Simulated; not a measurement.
SiO$_{2}$ in space group Pbcn (No. 60; Si on 4c, O on 8d) under volume change, plane-wave PAW PBEsol, shape and atoms relaxed at each volume.

```csv
V (Å³/atom),E − E(relaxed) (meV/atom),P (GPa),gap on the k-mesh (eV)
7.014,71.1,35.63,7.31
7.245,29.9,21.84,6.72
7.476,[?],[?],[?]
7.707,0.0,-0.01,5.64
7.938,6.4,-8.58,5.14
8.170,[?],[?],[?]
8.401,51.5,-21.95,4.25
```

**Question.** What belongs in the gaps?

**Answer.** 
- 8.170, E − E(relaxed) (meV/atom): 24.1
- 8.170, P (GPa): -15.85
- 8.170, gap on the k-mesh (eV): 4.68
- 7.476, E − E(relaxed) (meV/atom): 7.1
- 7.476, P (GPa): 10.06
- 7.476, gap on the k-mesh (eV): 6.16

**Question.** What does a third-order Birch–Murnaghan fit give for V₀, B₀ and B′?

**Answer.** V₀ = 7.71 Å³/atom, B₀ = 308 GPa, B′ = 4.4.

**Question.** How does the gap respond to pressure near equilibrium?

**Answer.** dE_g/d ln V ≈ -16.9 eV, so dE_g/dP = −(dE_g/d ln V)/B₀ ≈ 55 meV/GPa (for the gap sampled on this mesh).

This is the α-PbO₂-type structure of seifertite, a high-pressure form of silica with six-coordinated Si, and not the phase usual at ambient conditions. The starting structure came from the Materials Project. The cell was relaxed with PBEsol under the symmetry of its start; its stability against distortions is not shown here.

Potentials: the earlier of the program's two PAW sets. The files were generated under PBE; for other functionals the program regenerates the frozen cores, and for LDA and PBEsol the local potential too.
